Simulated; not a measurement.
The end point of a relaxation of Si₂W. Space group I4/mmm (No. 139), AFLOW prototype AB2_tI6_139_a_e (C11_b, as in Si2Mo). Calculation: PBE (plane waves to 420 eV, PAW, scalar-relativistic).

```xyz
3
Lattice="-1.6146 1.6146 3.9336 1.6146 -1.6146 3.9336 1.6146 1.6146 -3.9336" Properties=species:S:1:pos:R:3 pbc="T T T"
W      0.0000     0.0000     0.0000
Si     0.0000     0.0000     2.6322
Si     0.0000     0.0000     5.2350
```

| Item | Result |
|---|---|
| Volume per atom | 13.67 Å³ |
| Band gap | zero (metallic) |
| Density of states at the Fermi level | about 0.081 states/eV/atom (0.05 eV Fermi–Dirac broadening, 20×20×20 k-mesh) |
| Shortest distances | Si–Si 2.60 Å; Si–W 2.63 Å; W–W 3.23 Å |
| k-mesh | 20×20×20 |

Band energies at high-symmetry points (eV from the Fermi level; labels of this space group; no spin-orbit coupling), from −5 eV up to 2.7 eV:

```json
[
 {"point": "Γ", "energies": "-3.74 -3.24 -2.79 -2.79 0.61 2.67"},
 {"point": "X", "energies": "-4.95 -3.18 -1.74"},
 {"point": "P", "energies": "-3.00 -2.39 -2.39 0.05"},
 {"point": "N", "energies": "-4.80 -2.74 -2.70 -0.41 2.66"},
 {"point": "M", "energies": "-3.75 -2.53 -0.83 -0.83 -0.48 -0.48 0.79"},
 {"point": "S", "energies": "-2.99 -2.65 -2.43 -0.30 1.80 2.52"},
 {"point": "S0", "energies": "-2.99 -2.65 -2.43 -0.30 1.80 2.52"},
 {"point": "R", "energies": "-4.05 -3.05 -2.28 1.94 2.12"}
]
```

No spin polarisation in the result.

The run could not lose the symmetry of its start.
